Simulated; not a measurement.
GaN:
```cif
data_GaN
_chemical_formula_sum 'N1 Ga1'
_space_group_name_H-M_alt 'P 1'
_space_group_IT_number 1
_cell_length_a 3.01798
_cell_length_b 3.01798
_cell_length_c 3.01798
_cell_angle_alpha 60.000
_cell_angle_beta 60.000
_cell_angle_gamma 60.000
loop_
_space_group_symop_operation_xyz
  'x, y, z'
loop_
_atom_site_label
_atom_site_type_symbol
_atom_site_fract_x
_atom_site_fract_y
_atom_site_fract_z
_atom_site_occupancy
N1 N 0.00000 0.00000 0.00000 1
Ga1 Ga 0.50000 0.50000 0.50000 1
```

Relaxed with PBE. DFT-PBE with PAW potentials gives a gap of 0.41 eV.

Question: What gap does HSE06 give on the same cell (PAW)?

Answer: 1.63 eV, 1.22 eV more. The hybrid was solved on a coarser mesh and at special points; its gap is the smallest among all of these.

```tsv
k	v1 PBE	c1 PBE	v1 HSE06	c1 HSE06
Γ	-0.49	1.89	[?]	[?]
X	-2.94	0.41	-3.17	1.63
L	-0.18	4.56	[?]	[?]
W	-4.56	4.88	[?]	[?]
K	-2.06	3.00	[?]	[?]
```

Question: Top valence (v1) and lowest conduction level (c1) in eV from each method's valence maximum (which need not be a listed point): supply the withheld HSE06 values.

Answer: 
- L, v1 HSE06: -0.23
- L, c1 HSE06: 5.77
- W, v1 HSE06: -4.73
- W, c1 HSE06: 6.33
- K, v1 HSE06: -2.23
- K, c1 HSE06: 4.29
- Γ, v1 HSE06: -0.50
- Γ, c1 HSE06: 3.14

Cost on shared cores: the PBE run (SCF on a 11×11×11 mesh, then bands and DOS) about 6 core-seconds (a rough figure), the HSE06 run (SCF on 8×8×8, then a few points) about 50 core-seconds (a rough figure); the tasks are unlike.

Space group Fm-3m (rock salt). This is a known high-pressure phase of the composition, computed here at zero pressure and temperature. The PBE relaxation kept the symmetry of its start; phonons on a q-mesh show no instability. Scalar-relativistic: spin–orbit coupling is off unless named, which matters more the heavier the elements.

Potentials: the later of the program's two PAW sets.
